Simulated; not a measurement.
# Data sheet: SrCeN2 (DFT)

SrCeN₂:
```yaml
crystal:
  lattice:
    - [1.80809, 1.04390, 5.92016]
    - [-1.80809, 1.04390, 5.92016]
    - [0.00000, -2.08781, 5.92016]
  atoms:
    - { symbol: N, position: [0.23540, 0.23540, 0.23540] }
    - { symbol: N, position: [0.76460, 0.76460, 0.76460] }
    - { symbol: Ce, position: [0.50000, 0.50000, 0.50000] }
    - { symbol: Sr, position: [0.00000, 0.00000, 0.00000] }
```

Space group R-3m (No. 166); conventional cell a = b = 3.6162 Å, c = 17.7605 Å, α = β = 90.00°, γ = 120.00°.

Method: PBEsol in a plane-wave PAW code. Structure relaxed to zero pressure with the same functional. Other levels are named where they apply.

Cell and energy:

| Quantity | Result |
|---|---|
| Volume per atom | 16.76 Å³ |
| Density | 6.33 g/cm³ |
| Formation energy from the elements (no fitted shifts) | -1.25 eV/atom |

Electronic structure:

| Property | Result |
|---|---|
| Band gap | 1.02 eV (direct) |
| Valence-band maximum | at F |
| Conduction-band minimum | at F (3 equivalent valleys) |
| Electron effective mass | 0.47, 0.58, 2.8 mₑ (principal values) |
| Electron effective mass with spin–orbit coupling | 0.46, 0.58, 2.8 mₑ (principal values) |
| Hole effective mass | 0.38, 2.5, 2.5 mₑ (principal values) |
| Hole effective mass with spin–orbit coupling | 0.49, 0.97, 1.6 mₑ (principal values) |
| Gap with spin–orbit coupling | 0.93 eV |

Magnetism:

| Property | Value |
|---|---|
| Magnetic order | non-magnetic (starting moments vanished) |

Mechanics:

| Property | Result |
|---|---|
| Bulk modulus (Birch–Murnaghan fit) | 124 GPa |
| Pressure derivative B′ | 4.4 |

Dielectric response:

| Item | Result |
|---|---|
| Electronic dielectric constant ε∞ (DFPT) | 10.4 (xx = yy), 7.78 (zz) |
| Born charges (a third of the trace) | N -4.00, Ce +5.24, Sr +2.76 e |

Charges:

| Quantity | Result |
|---|---|
| Bader charges | N -1.61, Ce +1.86, Sr +1.36 e |

The workflow started from an entry of the Crystallography Open Database (COD). Whether it is the stable phase at ambient conditions was not checked. The cell was relaxed with PBEsol under the symmetry of its start; whether a distortion lowers the energy is not shown. The workflow began spin-polarised and lost its moments. The 4f shell is in the valence. No Hubbard U is applied. The references are the lowest solids computed at this level, not always the standard phases (solids in place of the gases). Scalar-relativistic: spin–orbit coupling is off unless named, which matters more the heavier the elements.

Potentials: the later of the program's two PAW sets.
